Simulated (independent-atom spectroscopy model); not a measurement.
## Angle-resolved photoemission from 0.66 nm BN on InP

Model calculation of the angle-resolved photoelectron peak ratio of a uniform film on a substrate, with effective attenuation lengths from TPP-2M inelastic mean free paths (nominal band gaps) corrected for elastic scattering by the single-scattering albedo, Dirac-Hartree-Slater cross sections, magic-angle geometry in the dipole approximation. Angles are from the surface normal. Film BN (2.05 g/cm³) on InP (4.81 g/cm³), photon energy 1486.7 eV, peaks N 1s (film) and In 3d5/2 (substrate).

Attenuation lengths: 2.86 nm for the film peak in the film, 2.77 nm for the substrate peak in the film and 1.98 nm in the substrate.

The ratio is R = R∞·[1 − exp(−d/(L_f cos θ))]/exp(−d/(L_s cos θ)), with L_f and L_s the first two lengths and R∞ = 0.4964 the ratio of the bulk signals, which holds the third.

```tsv
emission angle (°)	film/substrate ratio
0	0.130
10	0.132
20	0.139
30	0.153
40	0.176
45	0.194
50	0.217
55	0.249
```
